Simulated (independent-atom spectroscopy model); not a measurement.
Simulated ion backscattering from a thin film (Rutherford cross sections with L'Ecuyer screening, mean atomic weights, no energy loss or resonances); ideal resolution, and atoms about as light as the ion give no peak. Conditions: 1.5 MeV ⁴He ions, scattering angle 160°.

**Question.** Which composition gives this spectrum?

```
energy (keV)  relative intensity
        1151                 6.2
        1360               100.0
```

In this model the signal per atom, relative to the largest, is 0.186 for the peak at 1151, 1.00 for the peak at 1360.

A. TbNi₅
B. TbNi₂
C. Tb₃Ni
D. Tb₃Ni₂

**Answer.** C. Assignments: 1151 Ni, 1360 Tb. Intensity over signal per atom gives Ni 6.2/0.186 ≈ 33, Tb 100.0/1.00 ≈ 100, in the ratio 1 : 3.
